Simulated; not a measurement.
Formation energies at 0 K from DFT-r²SCAN with PAW potentials, against the elements in the same set-up, with no fitted corrections:

| phase | ΔH_f (eV/atom) |
|---|---|
| VPt2, Immm (V on 2a, Pt on 4i) | -0.602 |
| VPt, L1₀ or tetragonal B2 | -0.616 |

**Question.** Is VPt3, Cu3Au type stable against these phases and the elements? Estimate its formation energy too.

**Answer.** Its ΔH_f is -0.528 eV/atom. The lowest competing mixture is 0.75 VPt2 + 0.25 Pt (fractions of atoms) at -0.452 eV/atom, so it lies 76 meV/atom below it and is stable within this set. The set lacks the TiAl3-type (D0₂₂) form of VPt3, which is also known and may lie lower, so this shows that the composition holds against decomposition, not that Cu3Au is its ground-state structure. The full set behind this holds at least three quarters of the ordered compounds of these elements in the selection from the Crystallography Open Database that was checked; others could change the result.

Spin orders computed, not proven ground states: VPt3, Cu3Au type ferromagnetic. Standing as an ambient phase not checked: VPt3, Cu3Au type; VPt2, Immm (V on 2a, Pt on 4i); VPt, L1₀ or tetragonal B2. All cells were relaxed under the symmetry of their starts (and spin orders); stability against distortions was not tested throughout. Rows with no word on spin ran without spin polarisation. Scalar-relativistic: spin–orbit coupling is off unless named, which matters more the heavier the elements.

Potentials: the later of the program's two PAW sets.

Formation energies count from the lowest solids of the elements computed at the same level, not from gases.
